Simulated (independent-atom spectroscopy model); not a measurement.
Simulated ion backscattering from a thin film (Rutherford cross sections with L'Ecuyer screening, mean atomic weights, no energy loss or resonances); ideal resolution, and atoms about as light as the ion give no peak. Conditions: 2 MeV ⁴He ions, scattering angle 120°.

Problem. Every element of the compound shows at least one peak. Which elements are present, and in what ratio?

```
energy (keV)  relative intensity
         269                0.27
         927                14.2
        1052                25.7
        1579               100.0
```

In this model the signal per atom, relative to the largest, is 0.0106 for the peak at 269, 0.113 for the peak at 927, 0.147 for the peak at 1052, 1.00 for the peak at 1579.

Solution. LiV₄O₅F₇. Assignments: 269 Li, 927 O, 1052 F, 1579 V. Intensity over signal per atom gives Li 0.27/0.0106 ≈ 25, O 14.2/0.113 ≈ 120, F 25.7/0.147 ≈ 180, V 100.0/1.00 ≈ 100, in the ratio 1 : 5 : 7 : 4.
